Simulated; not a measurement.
Input file for the program:

Input:
```yaml
crystal:
  lattice:
    - [1.3714208963, 0.7917902237, 6.2406539096]
    - [-1.3714208963, 0.7917902237, 6.2406539096]
    - [0.0, -1.5835804473, 6.2406539096]
  atoms:
    - { symbol: Ru, position: [0.2285136712, 0.2285136712, 0.2285136712] }
    - { symbol: Ru, position: [0.7714863288, 0.7714863288, 0.7714863288] }
    - { symbol: C, position: [0.0372991953, 0.0372991953, 0.0372991953] }
    - { symbol: C, position: [0.9627008047, 0.9627008047, 0.9627008047] }
kpoints:
  mp_grid: { grid: [17, 17, 17] }
basis: { xc_grid: 2 }
hamiltonian:
  xc: pbesol
  pseudopotentials: { kind: paw }
scf:
  occupations: { method: gaussian, width: 0.05 }
relax:
  f_tol: 0.002
  max_steps: 60
  cell: { stress_tol: 0.03 }
output: { eigenvalues: true }
```

Output (shortened):

```
basis.fft_grid_basis auto: the FFT boxes are laid along the combinations [[1, 0, -1], [0, 1, -1], [0, 0, 1]] of the cell's own vectors, 2.743, 2.743 and 6.438 …
Pseudopotential: Ru, paw, valence charge 16
Pseudopotential: C, paw, valence charge 4
Functional definition: PBEsol
Crystal: 4 atoms, lattice volume = 40.660 Å³
Basis set: ecut = 420 eV, 807 PW (Γ), FFT grids on a1−a3, a2−a3, a3, exchange–correlation on 40×40×90 points (8 copies of the dense FFT grid, shifted against one another)
Bands: 24, of which v1, the nominal top of the filled ones, is band 20 counted from 1 (19 counted from 0)
Symmetry: 12 space group operations
Space group: R-3m (ITA 166), of the structure as read, at distance tolerance 3.4e-5 Å
k-points: 489 of 4913
SCF 1 converged in 7 iterations: F = -12125.169716 eV  dr2 = 7.06e-8
relax step   1: F+E_penalty+E_count = -12125.16971627 eV  Δ(F+E_penalty+E_count) = +0.000e0 eV  max|allowed force component| = 1.282e-2 eV/Å  Δτ_max = 0.0000 Å  P = -0.015 GPa  Ω = 40.660 Å³  (7 SCF iters, dr2 threshold 1.00e-7 eV, accepted)
Crystal: 4 atoms, lattice volume = 40.655 Å³
SCF 2 converged in 6 iterations: F = -12125.169737 eV  dr2 = 8.69e-11
relax step   2: F+E_penalty+E_count = -12125.16973713 eV  Δ(F+E_penalty+E_count) = -2.085e-5 eV  max|allowed force component| = 2.945e-3 eV/Å  Δτ_max = 0.0007 Å  P = +0.003 GPa  Ω = 40.655 Å³  energy of the carried Pulay correction = +8.934e-6 eV  (6 SCF …
Crystal: 4 atoms, lattice volume = 40.655 Å³
SCF 3 converged in 6 iterations: F = -12125.169750 eV  dr2 = 2.20e-11
relax step   3: F+E_penalty+E_count = -12125.16975011 eV  Δ(F+E_penalty+E_count) = -1.298e-5 eV  max|allowed force component| = 2.444e-3 eV/Å  Δτ_max = 0.0004 Å  P = +0.003 GPa  Ω = 40.655 Å³  energy of the carried Pulay correction = +7.967e-6 eV  (6 SCF …
Crystal: 4 atoms, lattice volume = 40.655 Å³
SCF 4 converged in 7 iterations: F = -12125.169750 eV  dr2 = 6.66e-15
relax step   4: F+E_penalty+E_count = -12125.16974957 eV  Δ(F+E_penalty+E_count) = +5.399e-7 eV  max|allowed force component| = 1.319e-3 eV/Å  Δτ_max = 0.0000 Å  P = +0.000 GPa  Ω = 40.655 Å³  energy of the carried Pulay correction = +7.369e-6 eV  (7 SCF …
Crystal: 4 atoms, lattice volume = 40.655 Å³
SCF 5 converged in 8 iterations: F = -12125.169741 eV  dr2 = 3.66e-16
relax step   5: F+E_penalty+E_count = -12125.16974114 eV  Δ(F+E_penalty+E_count) = +8.428e-6 eV  max|allowed force component| = 1.303e-3 eV/Å  Δτ_max = 0.0000 Å  P =  0.000 GPa  Ω = 40.655 Å³  stress off target by 2.87e-2 GPa  SCF on the basis re-selected at …
SCF converged after 8 iterations
Stability not checked: this state was not tested for a lower state beside it, because too few of the mixer's solves of this state at the end of the SCF gave a …
Free energy (F): -12125.169741 eV
Harris-Foulkes:  -12125.169741 eV  (|F-HF|=1.82e-12)
Internal energy: -12125.167535 eV  (E = F + TS)
E sigma→0 (E₀):  -12125.168638 eV
Entropy (-TS):   -0.002206 eV (-0.552 meV/atom)
Fermi energy:    19.149890 eV
--- Per-component energies (eV) ---
  E_band       = -171.122387
  E_kinetic    = 1205.877191
  E_local      = -3260.443277  (includes V_loc(G=0)·N_el)
  E_nonlocal   = 743.007974
  E_hartree    = 1096.805342
  E_xc         = -474.742715
  E_vxc        = -596.579636  (∫ρ·V_xc dr)
  E_paw        = -6988.422592  (= ΣΔE_a)
  E_vpaw       = -456.594970  (= ΣTr[D̂ρ^β])
  E_aug_tail   = -0.000352  (compensation charges beyond the density's cutoff)
  E_ewald      = -4447.797898
  E_core_change = 0.548793  (= ΣΔE_core)
  E_smearing   = -0.002206  (= −TS)
  E_closure    = 0.000000  (closes the sum)
  Σ components = -12125.169741   (vs F -12125.169741, Δ=0.00e0)
--- Forces (eV/Å), atoms counted from 1 ---
  atom   1  Ru     0.00000000     0.00000000    -0.00034650
  atom   2  Ru     0.00000000     0.00000000     0.00034650
  atom   3  C      0.00000000     0.00000000    -0.00130337
  atom   4  C      0.00000000     0.00000000     0.00130337
  max |Σ_I F_I| component: 1.16e-18 eV/Å
--- Stress (GPa, compression-positive) ---
        0.013886       0.000000       0.000000
        0.000000       0.013886       0.000000
        0.000000       0.000000      -0.028739
  P = ⅓ Tr σ = -0.0003 GPa (-0.003 kbar)
--- Band table (eV; the first three rows and the last of 489) ---
  k-point 0: bands = ["-54.1390", "-54.0887", "-24.2616", "-23.9082", "-23.8562", "-23.8562", "-23.8138", "-23.8138", "3.1145", "8.6220", "10.7291", "14.7458", "14.8321", "14.8321", "15.7707", "15.7707", "15.8958", "17.5467", "17.5467", "18.1801", "18.4481", …
  k-point 1: bands = ["-54.1355", "-54.0859", "-24.2554", "-23.9204", "-23.8671", "-23.8625", "-23.8378", "-23.8187", "3.1721", "8.6795", "10.8316", "14.6222", "14.7686", "14.8863", "15.6800", "15.8591", "15.8872", "17.4681", "17.4821", "17.9805", "18.4214", …
  k-point 2: bands = ["-54.1252", "-54.0779", "-24.2379", "-23.9764", "-23.9072", "-23.8804", "-23.8760", "-23.8330", "3.3407", "8.8375", "11.1168", "14.1472", "14.8214", "15.0293", "15.4340", "15.8020", "16.1090", "17.1074", "17.3250", "17.8132", "18.3677", …
  k-point 488: bands = ["-54.1353", "-54.0860", "-24.2497", "-23.9253", "-23.8682", "-23.8625", "-23.8378", "-23.8187", "3.2508", "8.1991", "11.2034", "14.9969", "15.0991", "15.2036", "15.4813", "15.6203", "15.9759", "16.9630", "17.2461", "17.3967", …
--- Relaxed structure (4 steps of the walk, 4 accepted, 1 SCFs on fresh bases) ---
  F+E_penalty+E_count = -12125.16974114 eV   max|allowed force component| = 1.303e-3 eV/Å   (the final SCF, on the basis selected at the relaxed cell)
  cell:  # Å, volume = 40.6555 Å³
    - [1.3710125773302586, 0.7915544806006621, 6.243747339154921]
    - [-1.3710125773302586, 0.7915544806006621, 6.243747339154921]
    - [0.0, -1.5831089611512987, 6.2437473391612635]
  atoms:
    - { symbol: Ru, position: [0.22852995202875384, 0.22852995202875384, 0.22852995202875392] }
    - { symbol: Ru, position: [0.7714700479712457, 0.7714700479712457, 0.7714700479712462] }
    - { symbol: C, position: [0.037278376328229605, 0.037278376328229605, 0.03727837632822961] }
    - { symbol: C, position: [0.9627216236717699, 0.9627216236717699, 0.9627216236717703] }
```

Cost: very roughly 2.3 core-minutes on shared cores.

The first step of the workflow began from a Materials Project structure, measured or hypothetical; the Crystallography Open Database copy checked does not list it. Whether it is the stable phase at ambient conditions was not checked. The PBEsol relaxation kept the symmetry of its start; its stability against distortions is not shown here. No spin polarisation was allowed. Its formation energy is positive at this level, so the cell may be metastable or incomplete. Scalar-relativistic: spin–orbit coupling is off unless named, which matters more the heavier the elements.

Potentials: the later of the program's two PAW sets.

The program is a plane-wave DFT code.
